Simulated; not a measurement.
Ga2W:
```
CELL_PARAMETERS angstrom
      0.00000     4.14721     4.36268
      2.47488     0.00000     4.36268
      2.47488     4.14721     0.00000
ATOMIC_POSITIONS crystal
  Ga 0.08407 0.41593 0.08407
  Ga 0.41593 0.08407 0.41593
  Ga 0.16593 0.83407 0.16593
  Ga 0.83407 0.16593 0.83407
  W  0.75000 0.75000 0.75000
  W  0.50000 0.50000 0.50000
```

Relaxed with PBEsol. Special points in fractions of this cell's reciprocal vectors: Γ (0.000, 0.000, 0.000); Y (0.500, 0.000, 0.500); T (1.000, 0.500, 0.500); Z (0.500, 0.500, 0.000); Σ0 (0.000, 0.419, 0.419); U0 (1.000, 0.581, 0.581); C0 (0.500, 0.241, 0.741); A0 (0.500, 0.759, 0.259); L (0.500, 0.500, 0.500).

**Question.** List the band energies nearest the Fermi level at these points for DFT-PBEsol with PAW potentials.

**Answer.** In eV from the Fermi level; about four levels below and three above (degenerate sets whole), none deeper than 8.9 eV; points with the same levels are listed once.

| k | below | above |
|---|---|---|
| Γ | -1.90 -1.84 -0.85 -0.56 | 0.38 1.53 3.57 |
| Y | -1.74 -1.74 -0.98 -0.98 | 1.20 1.20 4.11 4.11 |
| T | -1.25 -1.25 -0.74 -0.74 | 0.82 0.82 2.75 2.75 |
| Z | -1.69 -1.69 -0.46 -0.46 | 0.84 0.84 4.50 4.50 |
| Σ0 | -1.06 -0.84 -0.36 -0.35 | 0.67 0.74 2.72 |
| C0 | -1.58 -1.58 -0.61 -0.61 | 1.45 1.45 3.16 3.16 |
| L | -1.39 -1.02 -0.61 -0.15 | 1.22 1.56 2.35 |

Space group Fddd. The start of the workflow was typed in or built on a structure type; neither database checked (COD, Materials Project) lists it. Whether it is the stable phase at ambient conditions was not checked. Symmetry was held in the PBEsol relaxation; whether a distortion lowers the energy is not shown. No spin polarisation was allowed. Scalar-relativistic: spin–orbit coupling is off unless named, which matters more the heavier the elements.

Potentials: the earlier of the program's two PAW sets. The files were generated under PBE; for other functionals the program regenerates the frozen cores, and for LDA and PBEsol the local potential too.
